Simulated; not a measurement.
Input file of a DFT run on ThSi3 with the program:

```yaml
crystal:
  lattice:
    - [4.4908072417, 0.0, 0.0]
    - [0.0, 4.4908072417, 0.0]
    - [0.0, 0.0, 4.4908072417]
  atoms:
    - { symbol: Th, position: [0.0, 0.0, 0.0] }
    - { symbol: Si, position: [0.0, 0.5, 0.5] }
    - { symbol: Si, position: [0.5, 0.5, 0.0] }
    - { symbol: Si, position: [0.5, 0.0, 0.5] }
basis:
  ecutwfc: 420
  ecutrho_ratio: 4
kpoints:
  mp_grid: { grid: [4, 4, 4] }
hamiltonian:
  xc: pbe
scf:
  occupations: { method: gaussian, width: 0.05 }
output:
  forces: true
  stress: true
  eigenvalues: true
```

Launched as:
```sh
dft run input.yaml --threads 2 --pin off --max-ram 3072MiB --backend cpu --events-out ev --progress --plain --runs-dir out
```

The structure was built from a prototype; whether the compound forms in it isn't claimed.

Problem. Predict the main results.

Solution. Pressure -11.6 GPa, gap on the mesh zero (metallic) (PBE, scalar-relativistic).

Output, machine lines left out:

```
Pseudopotentials: kind: paw
Pseudopotential: Th, paw, valence charge 12, recommended cutoff 420 eV (normal), Th.paw
Pseudopotential: Si, paw, valence charge 4, recommended cutoff 420 eV (normal), Si.paw
Crystal: 4 atoms, lattice volume = 90.568 Å³
Basis set: ecut = 420 eV, 1791 PW (Γ), exchange–correlation on 64×64×64 points (8 copies of the dense FFT grid, shifted against one another)
Bands: 16, of which v1, the nominal top of the filled ones, is band 12 counted from 1 (11 counted from 0)
Symmetry: 48 space group operations
Space group: Pm-3m (ITA 221), of the structure as read, at distance tolerance 4.5e-5 Å
k-points: 10 of 64
Initial density: superposition of atomic densities (neutral atoms: chi_scale 0, normalization atom), corrected by the library's trained network
Initial wavefunctions: pseudopotential atomic-orbital guess
Functional: x = pbe(κ = 0.804, μ = 0.21951), c = pbe(β = 0.06672)
```

```
SCF iter   1: F=—  HF=-15141.608913 eV  |F-HF|=—  |Δ(HF+E_count)|=         —  Δρ=3.38e-3  dr2=1.04e-2
SCF iter   2: F=—  HF=-15141.608106 eV  |F-HF|=—  |Δ(HF+E_count)|=   8.07e-4  Δρ=1.70e-3  dr2=1.03e-3
SCF iter   3: F=—  HF=-15141.608974 eV  |F-HF|=—  |Δ(HF+E_count)|=   8.68e-4  Δρ=6.04e-4  dr2=1.45e-4
SCF iter   4: F=—  HF=-15141.609105 eV  |F-HF|=—  |Δ(HF+E_count)|=   1.32e-4  Δρ=5.54e-5  dr2=1.84e-6
SCF iter   5: F=—  HF=-15141.609150 eV  |F-HF|=—  |Δ(HF+E_count)|=   4.51e-5  Δρ=6.96e-6  dr2=3.90e-8
SCF iter   6: F=-15141.609150 eV  HF=-15141.609150 eV  |F-HF|=2.00e-11  |Δ(HF+E_count)|=   3.28e-8  Δρ=1.25e-6  dr2=1.75e-9
```

```
SCF 1 converged in 6 iterations: F = -15141.609150 eV  dr2 = 1.75e-9
SCF converged after 6 iterations
Free energy (F): -15141.609150 eV
E sigma→0 (E₀):  -15141.605407 eV
Entropy (-TS):   -0.007487 eV (-1.872 meV/atom)
Fermi energy:    9.914751 eV
--- Per-component energies (eV) ---
  E_band       = -7.021313
  E_kinetic    = 334.603080
  E_local      = -475.933729  (includes V_loc(G=0)·N_el)
  E_nonlocal   = 235.870300
  E_hartree    = 131.828655
  E_xc         = -550.078566
  E_vxc        = -312.022453  (∫ρ·V_xc dr)
  E_paw        = -13585.885897  (= ΣΔE_a)
  E_vpaw       = -53.196285  (= ΣTr[D̂ρ^β])
  E_aug_tail   = 0.000022  (compensation charges beyond the density's cutoff)
  E_ewald      = -1232.005529
  E_smearing   = -0.007487  (= −TS)
--- Forces (eV/Å), atoms counted from 1 ---
  atom   1  Th     0.00000000     0.00000000     0.00000000
  atom   2  Si     0.00000000     0.00000000     0.00000000
  atom   3  Si     0.00000000     0.00000000     0.00000000
  atom   4  Si     0.00000000     0.00000000     0.00000000
--- Stress (GPa, compression-positive) ---
      -11.607802       0.000000       0.000000
        0.000000     -11.607802       0.000000
        0.000000       0.000000     -11.607802
  P = ⅓ Tr σ = -11.6078 GPa (-116.078 kbar)
```

Run time: 1.1 s on 2 threads of Arm Neoverse N1, with other jobs on the host, peak memory 0.33 GiB.

Absolute energies hang on the potentials; compare differences alone.

These numbers lack spin–orbit coupling. The k-mesh is coarse, so small energy differences aren't converged.
